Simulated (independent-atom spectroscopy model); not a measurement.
**X-ray fluorescence of Gd₄PdO₇**

Material: Gd₄PdO₇, density 8.147 g/cm³ (from a DFT-relaxed cell). Calculated with the Sherman equation for a thick sample under monochromatic light: primary fluorescence only, ideal detector. Only a fixed set of main lines is modelled (Kα, Kβ; from Sc Lℓ, Lη, Lα, Lβ1-4,6,15, Lγ1-3; from Gd Mα and Mβ, which are rough), and Siegbahn partners within 80 eV are merged at their weighted mean. Lines under 1 keV or 0.3 % are left out.

Input settings:

```yaml
task: "xrf"
elements: ["Gd", "Pd", "O"]
counts: [4, 1, 7]
density: 8.147   # g/cm^3
photon_energy: 17.479   # keV
incidence_angle: 45   # deg
take_off_angle: 45   # deg
```

Conditions: 17.479 keV photons, incidence 45°, take-off 45° from the surface.

```
energy (keV)  assignment  relative intensity  depth (μm)
       1.185    Gd Mα1,2                0.63        0.39
       2.838    Pd Lα1,2                0.60        0.70
       5.362       Gd Lℓ                 3.2         2.5
       6.050       Gd Lη                 1.7         3.2
       6.054    Gd Lα1,2               100.0         3.2
       6.687      Gd Lβ4                16.8         3.9
       6.713      Gd Lβ1                76.8         3.9
       6.832      Gd Lβ3                25.1         4.1
       6.867      Gd Lβ6                 1.2         4.1
       7.102   Gd Lβ2,15                23.4         4.4
       7.790      Gd Lγ1                 9.4         2.8
       8.098    Gd Lγ2,3                 6.0         2.4
```

The depth is the 1/e sampling depth of each line in this geometry.

No peak is listed for O: its lines are not excited, lie outside the range or fall under the cut.
